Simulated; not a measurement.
An input:

Input:
```yaml
crystal:
  lattice:
    - [9.0362544583, 0.0, 0.0]
    - [-4.5181272292, 7.825625916, 0.0]
    - [0.0, 0.0, 6.9263435523]
  atoms:
    - { symbol: La, position: [0.6666666667, 0.3333333333, 0.0] }
    - { symbol: La, position: [0.3333333333, 0.6666666667, 0.0] }
    - { symbol: La, position: [0.3333333333, 0.6666666667, 0.5] }
    - { symbol: La, position: [0.6666666667, 0.3333333333, 0.5] }
    - { symbol: La, position: [0.7518242092, 0.7518242092, 0.75] }
    - { symbol: La, position: [0.2481757908, 0.2481757908, 0.25] }
    - { symbol: La, position: [0.0, 0.7518242092, 0.25] }
    - { symbol: La, position: [0.0, 0.2481757908, 0.75] }
    - { symbol: La, position: [0.2481757908, 0.0, 0.75] }
    - { symbol: La, position: [0.7518242092, 0.0, 0.25] }
    - { symbol: Ge, position: [0.3917981417, 0.3917981417, 0.75] }
    - { symbol: Ge, position: [0.6082018583, 0.6082018583, 0.25] }
    - { symbol: Ge, position: [0.0, 0.3917981417, 0.25] }
    - { symbol: Ge, position: [0.0, 0.6082018583, 0.75] }
    - { symbol: Ge, position: [0.6082018583, 0.0, 0.75] }
    - { symbol: Ge, position: [0.3917981417, 0.0, 0.25] }
kpoints:
  mp_grid: { grid: [6, 6, 6] }
  band_path:
    path:
      - [[0.0, 0.0, 0.0], [0.5, 0.0, 0.0], [0.3333333333, 0.3333333333, 0.0], [0.0, 0.0, 0.0], [0.0, 0.0, 0.5], [0.5, 0.0, 0.5], [0.3333333333, 0.3333333333, 0.5], [0.0, 0.0, 0.5]]  # Γ-M-K-Γ-A-L-H-A
      - [[0.5, 0.0, 0.5], [0.5, 0.0, 0.0]]  # L-M
      - [[0.3333333333, 0.3333333333, 0.5], [0.3333333333, 0.3333333333, 0.0]]  # H-K
    npoints: 7
basis: { xc_grid: 2 }
hamiltonian:
  xc: pbe
  pseudopotentials: { paw: { folder: ./paw }, kind: paw }
scf:
  n_extra_bands: 32
  convergence: { dr2_threshold: 0.0000000001 }
  occupations: { method: gaussian, width: 0.05 }
checkpoint: { write: metal.run }
output:
  forces: true
  stress: true
  eigenvalues: true
  cutoff_correction: 700 eV
  dos:
    e_range: [-15.0, 12.0]
    de: 0.05
    nscf_kmesh: { grid: [8, 8, 9] }
    projected: { site_lists: { cell: [Ge, La] } }
```

Problem. How many symmetry operations and irreducible k-points will the run report?

Solution. 24 operations, 28 of 216 k-points.

Problem. With a cutoff of 420 eV, how many plane waves at Γ?

Solution. 9575.

It took around 11 core-minutes (rough) on shared server cores.

Space group P6_3/mcm. The workflow started from a Materials Project entry (that database holds measured and hypothetical structures alike); the Crystallography Open Database copy checked does not list it. Its standing as an ambient phase is unchecked. The cell was relaxed with PBE under the symmetry of its start; its stability against distortions is not shown here. Scalar-relativistic: spin–orbit coupling is off unless named, which matters more the heavier the elements.

Potentials: the earlier of the program's two PAW sets.

The program is a plane-wave DFT code.
